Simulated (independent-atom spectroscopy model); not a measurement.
X-ray reflectivity of Zr / C / SnO₂ / Al₂O₃

Simulated: specular X-ray reflectivity by Parratt recursion with Névot-Croce roughness and Henke factors; no beam divergence or background; θ is the grazing angle of incidence, not 2θ. Photon energy 17479.3 eV; layers from the top.

```
layer  density (g/cm³)  thickness (nm)  roughness of its top (nm)
   Zr             6.15            2.11                       0.11
    C             1.98            1.73                       0.58
 SnO₂             6.63            4.11                       0.56
Al₂O₃             3.95       substrate                       0.35
```

(θ (°), log₁₀ R): (0.100, -0.01), (0.150, -0.52), (0.200, -1.39), (0.250, -2.93), (0.300, -2.66), (0.350, -2.27), (0.400, -2.30), (0.450, -2.53), (0.500, -2.83), (0.550, -3.05), (0.600, -3.15), (0.650, -3.28), (0.700, -3.58), (0.750, -4.16), (0.800, -5.00), (0.850, -4.56), (0.900, -4.35), (0.950, -4.45), (1.000, -4.69), (1.050, -4.76), (1.100, -4.65), (1.150, -4.64), (1.200, -4.80), (1.250, -5.08), (1.300, -5.22), (1.350, -5.13), (1.400, -5.08), (1.450, -5.17), (1.500, -5.34), (1.550, -5.45), (1.600, -5.44), (1.650, -5.43), (1.700, -5.52), (1.750, -5.66), (1.800, -5.76), (1.850, -5.77), (1.900, -5.77), (1.950, -5.82), (2.000, -5.92), (2.050, -6.00), (2.100, -6.03), (2.150, -6.05), (2.200, -6.10), (2.250, -6.17), (2.300, -6.24), (2.350, -6.28), (2.400, -6.31), (2.450, -6.35), (2.500, -6.41), (2.550, -6.47)

The reflectivity stays below one half from 0.15° on. Away from its ends the grid shows 4 minima deeper than 0.02 in log₁₀ R, and log₁₀ R is -6.5 at 2.55°.
